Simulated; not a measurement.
TiPbO3:
```
CELL_PARAMETERS angstrom
      3.84271     0.00000     0.00000
      0.00000     3.84271     0.00000
      0.00000     0.00000     4.48549
ATOMIC_POSITIONS crystal
  Ti 0.50000 0.50000 0.59188
  Pb 0.00000 0.00000 0.14038
  O  0.00000 0.50000 0.48894
  O  0.50000 0.00000 0.48894
  O  0.50000 0.50000 0.98006
```

Relaxed with r²SCAN. Special points in fractions of this cell's reciprocal vectors: Γ (0.000, 0.000, 0.000); X (0.000, 0.500, 0.000); M (0.500, 0.500, 0.000); Z (0.000, 0.000, 0.500); R (0.000, 0.500, 0.500); A (0.500, 0.500, 0.500).

**Question.** List the band energies nearest the valence-band maximum at these points for plane-wave PAW r²SCAN with spin–orbit coupling.

**Answer.** In eV from the valence-band maximum; about four levels below and three above (degenerate sets whole), none deeper than 8.9 eV; points with the same levels are listed once.

```json
[
 {"k": "Γ", "below": "-1.52 -1.52 -1.47 -1.47", "above": "2.14 2.14 3.74 3.74"},
 {"k": "X", "below": "-2.39 -2.39 0.00 0.00", "above": "3.14 3.14 3.49 3.49"},
 {"k": "M", "below": "-2.14 -2.14 -0.64 -0.64", "above": "3.08 3.08 3.62 3.62"},
 {"k": "Z", "below": "-1.44 -1.44 -1.03 -1.03", "above": "2.14 2.14 2.87 2.87"},
 {"k": "R", "below": "-1.41 -1.41 -0.93 -0.93", "above": "3.23 3.23 3.76 3.76"},
 {"k": "A", "below": "-1.25 -1.25 -1.24 -1.24 -0.65 -0.65", "above": "3.25 3.25 3.46 3.46"}
]
```

Space group P4mm. Its axis ratio c/a = 1.17 departs by over 6 % from that of the usual cell of this phase: another minimum, or an error of the functional. The r²SCAN relaxation kept the symmetry of its start; phonons on a q-mesh show no instability. No spin polarisation was allowed.

Potentials: the earlier of the program's two PAW sets.
